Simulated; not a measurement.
Q: SiRu (CsCl type, Pm-3m) is relaxed with DFT-PBEsol with PAW potentials. What lattice parameters of the conventional cell result?

A: a = 2.910 Å.

Q: Is it a metal or does it have a gap at this level?

A: No gap at this level.

The workflow started from a Materials Project entry (that database holds measured and hypothetical structures alike); the Crystallography Open Database copy checked does not list it. Whether it is the stable phase at ambient conditions was not checked. The cell was relaxed with PBEsol under the symmetry of its start; whether a distortion lowers the energy is not shown. No spin polarisation was allowed. Scalar-relativistic: spin–orbit coupling is off unless named, which matters more the heavier the elements.

Potentials: the earlier of the program's two PAW sets. The files were generated under PBE; for other functionals the program regenerates the frozen cores, and for LDA and PBEsol the local potential too.
